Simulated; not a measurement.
AlN:
Space group Fm-3m (No. 225); a = b = c = 4.045 Å, α = β = γ = 90.00°

```json
[
 {"atom": "Al", "site": "4b", "symmetry": "m-3m", "x": "0.5000", "y": "0.5000", "z": "0.5000"},
 {"atom": "N", "site": "4a", "symmetry": "m-3m", "x": "0.0000", "y": "0.0000", "z": "0.0000"}
]
```
(The calculation used a cell of 2 atoms; values per cell refer to that cell.)

Relaxed with PBEsol. Independent-particle spectrum: no excitons, no local fields, no scissors shift; 0.1 eV broadening; ε₁ of the summed bands alone.

Question: Tabulate the dielectric function from the unnamed program at the PBEsol level (PAW).

Answer: 

```csv
E (eV),ε₁ xx,ε₂ xx
0.0,5.29,0.00
0.4,5.30,0.00
0.8,5.32,0.00
1.2,5.36,0.00
1.6,5.41,0.00
2.0,5.49,0.00
2.4,5.59,0.00
2.8,5.71,0.00
3.2,5.85,0.00
3.6,6.04,0.00
4.0,6.26,0.00
4.4,6.54,0.00
4.8,6.90,0.00
5.2,7.38,0.00
5.6,8.16,0.06
6.0,8.85,0.49
6.4,9.71,0.74
6.8,11.23,1.00
7.2,15.09,3.52
7.6,13.72,7.96
8.0,12.98,11.23
8.4,10.27,14.46
8.8,6.73,19.79
9.2,-4.10,14.55
9.6,-4.06,9.22
10.0,-2.59,6.47
10.4,-0.49,5.12
10.8,-0.04,6.65
11.2,-1.00,5.25
11.6,1.51,4.59
12.0,0.38,7.74
```

Question: From ε at 5.9 eV (xx: 8.69 + 0.42i), find n, k, the normal reflectivity and the absorption coefficient.

Answer: n = 2.95, k = 0.071, R = 24 %, α = 2kE/ħc = 42000 cm⁻¹.

With all bands, ε∞ without local fields is 5.36. DFPT, with local fields, gives 5.17.

This is a known high-pressure phase of the composition, computed here at zero pressure and temperature. The cell was relaxed with PBEsol under the symmetry of its start; its stability against distortions is not shown here.

Potentials: the later of the program's two PAW sets.
